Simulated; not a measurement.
# Data sheet: B₂O₃ (DFT)

B₂O₃:
```xyz
15
Lattice="4.3425 0.0000 0.0000 -2.1713 3.7607 0.0000 0.0000 0.0000 8.3901" Properties=species:S:1:pos:R:3 pbc="T T T"
B      2.0368     2.2660     6.5047
B      1.3617     0.6309     0.9113
B      3.1153     0.8638     3.7080
B      0.9440     2.8969     1.8854
B     -0.1345     1.4947     7.4788
B     -0.8095     3.1299     4.6821
O     -0.5609     2.0524     3.8762
O      0.6743     2.2488     6.6729
O     -0.1134     3.2203     1.0795
O      2.0579     0.5404     4.5139
O      1.6103     1.7083     1.7172
O      2.8456     1.5120     7.3106
O     -1.8240     3.1592     5.5934
O      0.3473     0.6015     0.0000
O      3.6480     0.0000     2.7967
```

Space group P3_121 (No. 152); conventional cell a = b = 4.343 Å, c = 8.390 Å, α = β = 90.00°, γ = 120.00°.

Method: the unnamed program at the r²SCAN level (PAW). Geometry: relaxed at this level of theory. Other levels are named where they apply.

### Cell and energy

```yaml
volume_per_atom: 9.13 Å³
density: 2.53 g/cm³
Formation energy from the elements (no fitted shifts): -2.52 eV/atom
```

### Electronic structure

```yaml
band_gap: 7.35 eV (indirect)
valence_band_maximum: off the standard path, at k = (-0.115, 0.448, 0.427)
conduction_band_minimum: at A
smallest_direct_gap_on_the_standard_path: 7.59 eV
```

The first step of the workflow began from a Materials Project structure, measured or hypothetical; the Crystallography Open Database files this formula in space group No. 152, but the cells were not matched. Its standing as an ambient phase is unchecked. The cell was relaxed with r²SCAN under the symmetry of its start; its stability against distortions is not shown here. The references are the lowest solids computed at this level, not always the standard phases (solids in place of the gases).

Potentials: the earlier of the program's two PAW sets. The files were generated under PBE; for other functionals the program regenerates the frozen cores, and for LDA and PBEsol the local potential too.
